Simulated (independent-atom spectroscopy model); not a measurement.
Model calculation of the specular X-ray reflectivity by Parratt recursion with Névot-Croce roughness and Henke factors; no beam divergence or background; θ is the grazing angle of incidence, not 2θ. Photon energy 8047.8 eV (λ = 1.5406 Å).

Problem. A film of WS₂ lies on Si (density 2.33 g/cm³, roughness 0.52 nm). What thickness, density and surface roughness give this curve?

| θ (°) | log₁₀ R |
| --- | --- |
| 0.1 | -0.02 |
| 0.15 | -0.03 |
| 0.2 | -0.04 |
| 0.25 | -0.07 |
| 0.3 | -0.12 |
| 0.35 | -0.29 |
| 0.4 | -0.93 |
| 0.45 | -1.83 |
| 0.5 | -1.39 |
| 0.55 | -1.59 |
| 0.6 | -2.29 |
| 0.65 | -2.95 |
| 0.7 | -2.33 |
| 0.75 | -2.29 |
| 0.8 | -2.63 |
| 0.85 | -3.58 |
| 0.9 | -3.54 |
| 0.95 | -3.02 |
| 1 | -3.01 |
| 1.05 | -3.37 |
| 1.1 | -4.44 |
| 1.15 | -4.25 |
| 1.2 | -3.67 |
| 1.25 | -3.64 |
| 1.3 | -3.96 |
| 1.35 | -4.92 |
| 1.4 | -5.04 |
| 1.45 | -4.32 |
| 1.5 | -4.23 |
| 1.55 | -4.49 |
| 1.6 | -5.21 |
| 1.65 | -5.73 |
| 1.7 | -4.96 |
| 1.75 | -4.81 |
| 1.8 | -4.99 |
| 1.85 | -5.51 |
| 1.9 | -6.07 |
| 1.95 | -5.58 |
| 2 | -5.39 |
| 2.05 | -5.50 |
| 2.1 | -5.86 |
| 2.15 | -6.30 |
| 2.2 | -6.14 |
| 2.25 | -5.96 |
| 2.3 | -6.01 |
| 2.35 | -6.26 |
| 2.4 | -6.59 |
| 2.45 | -6.63 |
| 2.5 | -6.52 |
| 2.55 | -6.54 |
| 2.6 | -6.71 |
| 2.65 | -6.96 |
| 2.7 | -7.08 |
| 2.75 | -7.06 |
| 2.8 | -7.08 |
| 2.85 | -7.20 |
| 2.9 | -7.39 |
| 2.95 | -7.53 |
| 3 | -7.57 |
| 3.05 | -7.61 |

Solution. The curve was made with thickness 16.6 nm, density 6.95 g/cm³ and roughness 0.79 nm. In a fit the fringe spacing fixes the thickness, the fringe contrast, and the critical angle where the film's is the higher one, the density, and the decay at high angle the roughness. Three successive clear minima on this grid, from 2.15° to 2.7°, give λ/(2Δsin θ) ≈ 16 nm without a refraction correction.
